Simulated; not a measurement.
All rows share the structure (CsCl type) and keep Co fixed, while the element on the remaining site is varied. Ratios to the reference expose how stiffness follows bond length.

CoAl serves as the reference.

Levels of theory: bond length, volume per atom: PBEsol, relaxed cell; bulk modulus, shear modulus: PBEsol, elastic tensor, Hill average; gap: PBEsol.

Runs started from generated or typed cells of the structure named: CoAl; FeCo. Not checked to be the ambient phase: ScCo (CsCl type). Magnetic states: FeCo ferromagnetic, the lowest of the collinear orders tried. Magnetic at some levels of our runs and not at others: CoGa, CoAl. Run without spin polarisation: CoGa, ScCo (CsCl type), CoAl. No gap (0.00) means none at this level, which can close a small real gap. Spin–orbit coupling is left out unless named.

Model: ln(d/d_ref), a natural logarithm; ln(K/K_ref), a natural logarithm; relative value = row/reference.

```csv
crystal,shortest bond (Å),V (Å³/atom),K (GPa),G (GPa),gap (eV),ln(d/d_ref),ln(K/K_ref),K (relative)
CoGa (CsCl type),2.459,11.45,201,74.7,0.00,0.006,0.041,1.04
ScCo (CsCl type),2.660,14.49,133,59.6,0.00,0.084,−0.372,0.69
"CoAl (CsCl type), reference",2.445,11.25,193,120,0.00,0.000,0.000,1.00
FeCo (CsCl type),2.425,10.98,219,101,0.00,−0.008,0.126,0.62
```

**Question.** One entry in the column «K (relative)» was worked out wrongly. Which, and what should it be?

**Answer.** The row of FeCo shows 0.62. From its own inputs, relative bulk modulus: 219/193 = 1.13. The other rows agree with the rules.

With the correction: Ranking by relative bulk modulus, highest first: FeCo (1.13 ± 0.057), CoGa (1.04 ± 0.052) ≈ CoAl (1.00 ± 0.050), ScCo (CsCl type) (0.69 ± 0.034). The ± follows from allowances picked for this note (bulk modulus 5 %), carried to first order and added in quadrature, each row's own inputs moving alone; ≈ joins neighbours closer than their two ± added in quadrature.

Members need not be the stable phase of their formula. Rows are a sample of the computed members of this series, without regard to agreement with measurement. Limits of the draw: no layered crystals, gaps over 0.2 eV where gaps are compared; for moduli and speeds, an anisotropy index under 2.5, no layered crystals. As a rule kept out of such tables: 4f compounds, open-shell compounds run without a Hubbard term, cells found unstable in the tests at hand, cells close to a higher symmetry, and runs set to a pressure or over 12 % in volume from the crystal's fullest run.
